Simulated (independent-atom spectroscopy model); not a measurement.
# X-ray reflectivity of ZnO / Si

Model calculation of the specular X-ray reflectivity by Parratt recursion with Névot-Croce roughness and Henke factors; no beam divergence or background; θ is the grazing angle of incidence, not 2θ. Photon energy 10000 eV; layers from the top.

```
layer  density (g/cm³)  thickness (nm)  roughness of its top (nm)
  ZnO             4.96            2.13                       0.17
   Si             2.33       substrate                       0.52
```

```
θ (°)  log₁₀ R
  0.1    -0.04
 0.15    -0.07
  0.2    -0.77
 0.25    -1.29
  0.3    -1.59
 0.35    -1.81
  0.4    -1.99
 0.45    -2.14
  0.5    -2.28
 0.55    -2.41
  0.6    -2.54
 0.65    -2.65
  0.7    -2.77
 0.75    -2.88
  0.8    -2.99
 0.85    -3.11
  0.9    -3.22
 0.95    -3.33
    1    -3.44
 1.05    -3.56
  1.1    -3.67
 1.15    -3.79
  1.2    -3.91
 1.25    -4.02
  1.3    -4.14
 1.35    -4.25
  1.4    -4.36
 1.45    -4.46
  1.5    -4.56
 1.55    -4.64
  1.6    -4.72
 1.65    -4.78
  1.7    -4.84
 1.75    -4.88
  1.8    -4.92
 1.85    -4.96
  1.9    -4.99
 1.95    -5.02
    2    -5.05
 2.05    -5.09
```

The reflectivity stays below one half from 0.2° on. Away from its ends the grid shows no minima deeper than 0.02 in log₁₀ R, and log₁₀ R is -5.1 at 2.05°.
